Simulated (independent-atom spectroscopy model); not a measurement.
## Ion backscattering of Ce₃Si₂

Material: Ce₃Si₂, density 6.113 g/cm³ (from a DFT-relaxed cell). Calculated for a thin film: kinematic factor at the mean atomic weight, Rutherford cross section in the laboratory frame with L'Ecuyer screening, area = atoms × cross section. Energy loss, isotope splitting and nuclear resonances are left out, resolution is ideal, and atoms about as light as the ion give no peak.

Conditions: 0.3 MeV ¹H ions, scattering angle 170°.

```csv
energy (keV),assignment,relative intensity,kinematic factor,cross section (b/sr)
260.2,Si,4.0,0.8672,2.84
291.6,Ce,100.0,0.9719,47.4
```

Q: How do the shares of the listed intensity compare with the atomic fractions?

A: Ce: 96.2 % of the intensity, 60.0 % of the atoms; Si: 3.8 % of the intensity, 40.0 % of the atoms. The Rutherford cross section grows roughly as Z².
